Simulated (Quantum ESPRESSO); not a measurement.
Field gradients of Ca(BH4)2 from a PBE PAW density (pw.x of a modified build of Quantum ESPRESSO, JTH datasets) with the all-electron reconstruction of Petrilli and co-workers. The input of pw.x:

```
&CONTROL
  calculation = 'scf'
  prefix = 'x'
  pseudo_dir = './pseudo'
  outdir = './out'
  tprnfor = .true.
/
&SYSTEM
  ibrav = 0
  nat = 22
  ntyp = 3
  ecutwfc = 60
  ecutrho = 240
  occupations = 'fixed'
  nbnd = 28
/
&ELECTRONS
  conv_thr = 1e-11
/
ATOMIC_SPECIES
Ca 40.078 Ca.GGA_PBE-JTH.UPF
B 10.810 B.GGA_PBE-JTH.UPF
H 1.008 H.GGA_PBE-JTH.UPF
CELL_PARAMETERS angstrom
    6.978870000000     0.000000000000     0.000000000000
    0.000000000000     6.978870000000     0.000000000000
    0.000000000000     0.000000000000     4.361960000000
ATOMIC_POSITIONS crystal
Ca     0.000000000000     0.500000000000     0.500000000000
Ca     0.500000000000     0.000000000000     0.000000000000
B      0.798380000000     0.683630000000     0.000000000000
B      0.201620000000     0.316370000000     0.000000000000
B      0.316370000000     0.798380000000     0.500000000000
B      0.683630000000     0.201620000000     0.500000000000
H      0.623180000000     0.695110000000     0.000000000000
H      0.376820000000     0.304890000000     0.000000000000
H      0.304890000000     0.623180000000     0.500000000000
H      0.695110000000     0.376820000000     0.500000000000
H      0.866350000000     0.761110000000     0.773110000000
H      0.133650000000     0.238890000000     0.226890000000
H      0.238890000000     0.866350000000     0.273110000000
H      0.761110000000     0.133650000000     0.726890000000
H      0.133650000000     0.238890000000     0.773110000000
H      0.866350000000     0.761110000000     0.226890000000
H      0.761110000000     0.133650000000     0.273110000000
H      0.238890000000     0.866350000000     0.726890000000
H      0.823748956780     0.506887384032     0.000000000000
H      0.176251043220     0.493112615968     0.000000000000
H      0.493112615968     0.823748956780     0.500000000000
H      0.506887384032     0.176251043220     0.500000000000
K_POINTS automatic
4 4 5 0 0 0
```
The cell was made here from a computed Materials Project entry: H19 and its equivalents moved by 0.04 Å along (-0.85, -0.53, 0.00), space group kept. The parent is Ca(BH4)2 in P4₂/m; whether this form has been observed was not checked. Stability against distortions was not tested.

Vzz is the sum of three terms, each taken along its main axis: the smooth valence density, the ions (nucleus and frozen core) with the augmentation charges of all other spheres, and the all-electron minus smooth density in the atom's own sphere. The split hangs on the datasets.  Cores are frozen. Against all-electron runs on small test molecules, this scheme's |Vzz| missed by +19 % on B, −3 to +1 % on H. Ca had no test against all-electron runs.

| site | smooth valence density | ions and other spheres | own sphere | Vzz (a.u.) |
|---|---|---|---|---|
| Ca (atoms 1, 2) | 0.045 | -0.042 | ___ | ___ |
| B (atoms 3, 4, 5, 6) | -0.064 | 0.079 | ___ | ___ |
| H1 (atoms 7, 8, 9, 10) | -0.331 | 0.518 | ___ | ___ |
| H2 (atoms 11, 12, 13, 14, 15, 16, …) | -0.253 | 0.433 | ___ | ___ |
| H3 (atoms 19, 20, 21, 22) | -0.194 | 0.352 | ___ | ___ |

Task: Some entries are withheld; supply them.

Result: 
- Ca (atoms 1, 2), own sphere: 0.137
- Ca (atoms 1, 2), Vzz (a.u.): 0.140
- B (atoms 3, 4, 5, 6), own sphere: 0.013
- B (atoms 3, 4, 5, 6), Vzz (a.u.): 0.028
- H1 (atoms 7, 8, 9, 10), own sphere: -0.001
- H1 (atoms 7, 8, 9, 10), Vzz (a.u.): 0.186
- H2 (atoms 11, 12, 13, 14, 15, 16, …), own sphere: -0.001
- H2 (atoms 11, 12, 13, 14, 15, 16, …), Vzz (a.u.): 0.179
- H3 (atoms 19, 20, 21, 22), own sphere: -0.001
- H3 (atoms 19, 20, 21, 22), Vzz (a.u.): 0.157
